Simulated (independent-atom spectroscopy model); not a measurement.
**Electron backscattering and penetration of Ca₇TiN₆**

Material: Ca₇TiN₆, density 2.932 g/cm³ (from a DFT-relaxed cell). Monte Carlo simulation with 6000 electron tracks, free-atom Dirac elastic cross sections and the Joy-Luo stopping power; no straggling, secondaries or channelling.

Beam tilt 0° from the normal.

```csv
beam (keV),backscatter coefficient,mean exit energy / beam energy,depth holding 99 % of tracks (nm),median deposition depth (nm),radius holding 90 % of exits (nm)
3,0.21,0.64,130,43,69
7,0.21,0.64,490,170,300
50,0.18,0.62,14000,4900,8600
```

Run: 2.6 s of CPU time on 1 thread of Intel(R) Xeon(R) Processor @ 2.60GHz (shared host), peak memory 0.87 GiB.
